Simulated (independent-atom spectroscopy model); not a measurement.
**Dy₃S₃N: X-ray fluorescence**

Material: Dy₃S₃N, density 6.787 g/cm³ (from a DFT-relaxed cell). Calculated with the Sherman equation for a thick sample under monochromatic light: primary fluorescence only, ideal detector. Only a fixed set of main lines is modelled (Kα, Kβ; from Sc Lℓ, Lη, Lα, Lβ1-4,6,15, Lγ1-3; from Gd Mα and Mβ, which are rough), and Siegbahn partners within 80 eV are merged at their weighted mean. Lines under 1 keV or 0.3 % are left out.

Conditions: 17.479 keV photons, incidence 45°, take-off 45° from the surface.

```csv
energy (keV),assignment,relative intensity,depth (μm)
1.291,"Dy Mα1,2",1.0,0.68
2.307,"S Kα1,2",0.36,0.47
5.743,Dy Lℓ,3.3,3.2
6.491,"Dy Lα1,2",100.0,4.1
6.534,Dy Lη,1.7,4.2
7.204,Dy Lβ4,15.5,5.0
7.248,Dy Lβ1,76.6,5.1
7.370,Dy Lβ3,22.6,5.3
7.374,Dy Lβ6,1.3,5.3
7.636,"Dy Lβ2,15",23.0,5.6
8.426,Dy Lγ1,9.1,3.5
8.737,"Dy Lγ2,3",5.3,2.9
```

The depth is the 1/e sampling depth of each line in this geometry.

No peak is listed for N: its lines are not excited, lie outside the range or fall under the cut.
